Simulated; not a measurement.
A run. Input:

Input:
```yaml
crystal:
  lattice:
    - [0.0, 2.5974520053, 2.5974520053]
    - [2.5974520053, 0.0, 2.5974520053]
    - [2.5974520053, 2.5974520053, 0.0]
  atoms:
    - { symbol: Sr, position: [0.5, 0.5, 0.5] }
    - { symbol: O, position: [0.0, 0.0, 0.0] }
kpoints:
  mp_grid: { grid: [9, 9, 9] }
basis: { xc_grid: 2 }
hamiltonian:
  xc: pbe
  pseudopotentials: { kind: paw }
scf:
  occupations: { method: gaussian, width: 0.01 }
relax:
  f_tol: 0.01
  max_steps: 60
  cell: { stress_tol: 0.015 }
output: { eigenvalues: true }
```

Output (shortened):

```
Pseudopotential: Sr, paw, valence charge 10
Pseudopotential: O, paw, valence charge 6
Functional definition: PBE
Crystal: 2 atoms, lattice volume = 35.049 Å³
Basis set: ecut = 420 eV, 701 PW (Γ), exchange–correlation on 50×50×50 points (8 copies of the dense FFT grid, shifted against one another)
Bands: 12, of which v1, the nominal top of the filled ones, is band 8 counted from 1 (7 counted from 0)
Symmetry: 48 space group operations
Space group: Fm-3m (ITA 225), of the structure as read, at distance tolerance 3.3e-5 Å
k-points: 35 of 729
SCF iter   1: F=—  HF=-4114.627448 eV  |F-HF|=—  |Δ(HF+E_count)|=         —  Δρ=3.67e-4  dr2=8.46e-6  ethr=1.77e-3  ⟨swp⟩=8.9  Hψ=3335  notcnv=0
preconditioner: auto → none
SCF iter   2: F=—  HF=-4114.628650 eV  |F-HF|=—  |Δ(HF+E_count)|=   1.20e-3  Δρ=4.13e-4  dr2=6.59e-5  ethr=5.29e-8  ⟨swp⟩=4.4  Hψ=1667  notcnv=0
SCF iter   3: F=—  HF=-4114.628676 eV  |F-HF|=—  |Δ(HF+E_count)|=   2.57e-5  Δρ=1.80e-4  dr2=9.87e-6  ethr=5.29e-8  ⟨swp⟩=3.0  Hψ=753  notcnv=0
SCF iter   4: F=—  HF=-4114.628702 eV  |F-HF|=—  |Δ(HF+E_count)|=   2.59e-5  Δρ=3.36e-5  dr2=3.40e-7  ethr=5.29e-8  ⟨swp⟩=3.0  Hψ=662  notcnv=0
SCF iter   5: F=—  HF=-4114.628702 eV  |F-HF|=—  |Δ(HF+E_count)|=   4.23e-7  Δρ=2.21e-5  dr2=2.10e-7  ethr=2.12e-9  ⟨swp⟩=2.0  Hψ=575  notcnv=0
SCF iter   6: F=-4114.628702 eV  HF=-4114.628702 eV  |F-HF|=4.73e-8  |Δ(HF+E_count)|=   3.65e-8  Δρ=1.10e-5  dr2=5.30e-8  ethr=6.25e-10  ⟨swp⟩=3.7  Hψ=1424  notcnv=0
SCF 1 converged in 6 iterations: F = -4114.628702 eV  dr2 = 5.30e-8
relax step   1: F+E_penalty+E_count = -4114.62870221 eV  Δ(F+E_penalty+E_count) = +0.000e0 eV  max|allowed force component| = 0.0 eV/Å  Δτ_max = 0.0000 Å  P = +0.004 GPa  Ω = 35.049 Å³  (6 SCF iters, dr2 threshold 1.00e-7 eV, accepted)
Crystal: 2 atoms, lattice volume = 35.049 Å³
iter 1 solved again at ethr=9.79e-7 eV; its pass at ethr=3.10e-3 eV (dr2=1.57e-4 eV) is discarded
SCF iter   1: F=—  HF=-4114.628697 eV  |F-HF|=—  |Δ(HF+E_count)|=         —  Δρ=1.05e-5  dr2=4.62e-8  ethr=9.79e-7  ⟨swp⟩=3.1  Hψ=4601  notcnv=0
preconditioner: auto → none
SCF iter   2: F=—  HF=-4114.628702 eV  |F-HF|=—  |Δ(HF+E_count)|=   4.82e-6  Δρ=3.14e-6  dr2=3.08e-9  ethr=2.89e-10  ⟨swp⟩=3.1  Hψ=955  notcnv=0
SCF iter   3: F=—  HF=-4114.628702 eV  |F-HF|=—  |Δ(HF+E_count)|=  6.70e-10  Δρ=1.14e-6  dr2=2.11e-10  ethr=1.92e-11  ⟨swp⟩=2.6  Hψ=606  notcnv=0
SCF iter   4: F=—  HF=-4114.628702 eV  |F-HF|=—  |Δ(HF+E_count)|=  6.37e-12  Δρ=2.65e-7  dr2=1.41e-11  ethr=1.32e-12  ⟨swp⟩=2.2  Hψ=688  notcnv=0
iter 5 did not close the SCF: its close was put off for the readings that it lacked (scf_convergence_deferred on its scf_iter line)
SCF iter   5: F=-4114.628702 eV  HF=-4114.628702 eV  |F-HF|=0.00e0  |Δ(HF+E_count)|=  3.64e-12  Δρ=4.72e-8  dr2=5.27e-13  ethr=1.00e-12  ⟨swp⟩=1.0  Hψ=420  notcnv=0
iter 6 did not close the SCF: its close was put off for the readings that it lacked (scf_convergence_deferred on its scf_iter line)
SCF iter   6: F=-4114.628702 eV  HF=-4114.628702 eV  |F-HF|=9.09e-13  |Δ(HF+E_count)|=  1.82e-12  Δρ=6.81e-9  dr2=1.07e-14  ethr=1.00e-12  ⟨swp⟩=1.0  Hψ=420  notcnv=0
iter 7 did not close the SCF: its close was put off for the readings that it lacked (scf_convergence_deferred on its scf_iter line)
SCF iter   7: F=-4114.628702 eV  HF=-4114.628702 eV  |F-HF|=0.00e0  |Δ(HF+E_count)|=    0.00e0  Δρ=1.70e-9  dr2=4.88e-16  ethr=1.00e-12  ⟨swp⟩=1.0  Hψ=420  notcnv=0
iter 8 did not close the SCF: its close was put off for the readings that it lacked (scf_convergence_deferred on its scf_iter line)
SCF iter   8: F=-4114.628702 eV  HF=-4114.628702 eV  |F-HF|=9.09e-13  |Δ(HF+E_count)|=    0.00e0  Δρ=3.69e-10  dr2=5.39e-17  ethr=1.00e-12  ⟨swp⟩=1.0  Hψ=420  notcnv=0
SCF iter   9: F=-4114.628702 eV  HF=-4114.628702 eV  |F-HF|=0.00e0  |Δ(HF+E_count)|=  1.82e-12  Δρ=1.48e-10  dr2=6.74e-18  ethr=1.00e-12  ⟨swp⟩=2.5  Hψ=1188  notcnv=0
SCF 2 converged in 9 iterations: F = -4114.628702 eV  dr2 = 6.74e-18
relax step   2: F+E_penalty+E_count = -4114.62870225 eV  Δ(F+E_penalty+E_count) = -3.375e-8 eV  max|allowed force component| = 0.0 eV/Å  Δτ_max = 0.0000 Å  P = +0.005 GPa  Ω = 35.049 Å³  stress off target by 5.02e-3 GPa  SCF on the basis re-selected at this …
basis re-selected at this cell: Δ(F+E_penalty+E_count) = -3.375e-8 eV, ΔP = +0.001 GPa vs the last step
the relaxation is at rest under the 48 symmetry operations that the run kept from its start: a minimum is not shown …
SCF converged after 9 iterations
Stability not checked: this state was not tested for a lower state beside it, because too few of the mixer's solves of this state at the end of the SCF gave a …
Free energy (F): -4114.628702 eV
Harris-Foulkes:  -4114.628702 eV  (|F-HF|=0.00e0)
Internal energy: -4114.628702 eV  (E = F + TS)
E sigma→0 (E₀):  -4114.628702 eV
Fermi energy:    9.296614 eV
--- Per-component energies (eV) ---
  E_band       = -63.926329
  E_kinetic    = 422.138533
  E_local      = -878.521862  (includes V_loc(G=0)·N_el)
  E_nonlocal   = 250.053239
  E_hartree    = 238.520877
  E_xc         = -249.123384
  E_vxc        = -258.824612  (∫ρ·V_xc dr)
  E_paw        = -2852.271562  (= ΣΔE_a)
  E_vpaw       = -75.815747  (= ΣTr[D̂ρ^β])
  E_aug_tail   = 0.002366  (compensation charges beyond the density's cutoff)
  E_ewald      = -1045.426910
  E_smearing   =  0.000000  (= −TS)
  E_closure    = 0.000000  (closes the sum)
  Σ components = -4114.628702   (vs F -4114.628702, Δ=0.00e0)
  [band-id]    e_kinetic+e_local+e_nonlocal+2·e_hartree+e_vxc+e_vpaw+e_augmentation_tail = -63.926329   (vs E_band -63.926329, Δ=-2.72e-8)
--- Forces (eV/Å), atoms counted from 1 ---
  atom   1  Sr     0.00000000     0.00000000     0.00000000
  atom   2  O      0.00000000     0.00000000     0.00000000
  max |Σ_I F_I| component: 0.0 eV/Å
--- Stress (GPa, compression-positive) ---
        0.005023       0.000000       0.000000
        0.000000       0.005023       0.000000
        0.000000       0.000000       0.005023
  P = ⅓ Tr σ = 0.0050 GPa (0.050 kbar)
--- Band table (eV; the first three rows and the last of 35) ---
  k-point 0: bands = ["-24.8123", "-7.4194", "-6.4816", "-6.4816", "-6.4816", "7.6056", "7.6056", "7.6056", "11.3958", "13.7950", "13.7950", "13.7950"]
  k-point 1: bands = ["-24.7984", "-7.7199", "-6.4907", "-6.4907", "-6.2166", "7.2469", "7.4602", "7.4602", "11.9502", "13.6601", "14.0266", "14.0266"]
  k-point 2: bands = ["-24.7629", "-8.2112", "-6.5135", "-6.5135", "-5.8155", "6.5466", "7.1230", "7.1230", "13.1908", "13.5719", "14.6716", "14.6716"]
  k-point 34: bands = ["-24.6575", "-8.1427", "-7.0373", "-7.0329", "-5.9049", "6.5240", "7.0638", "7.1847", "13.1343", "14.1041", "16.0894", "18.2541"]
--- Relaxed structure (1 steps of the walk, 1 accepted, 1 SCFs on fresh bases) ---
  F+E_penalty+E_count = -4114.62870225 eV   max|allowed force component| = 0.0 eV/Å   (the final SCF, on the basis selected at the relaxed cell)
  cell:  # Å, volume = 35.0488 Å³
    - [0.0, 2.5974520053, 2.5974520053]
    - [2.5974520053, 0.0, 2.5974520053]
    - [2.5974520053, 2.5974520053, 0.0]
  atoms:
    - { symbol: Sr, position: [0.49999999999999994, 0.49999999999999994, 0.49999999999999994] }
    - { symbol: O, position: [0.0, 0.0, 0.0] }
```

Cost: about 3 core-seconds (a rough figure) on shared cores.

The cell was relaxed with PBE under the symmetry of its start. Scalar-relativistic: spin–orbit coupling is off unless named, which matters more the heavier the elements.

Potentials: the later of the program's two PAW sets.

The program is a plane-wave DFT code.
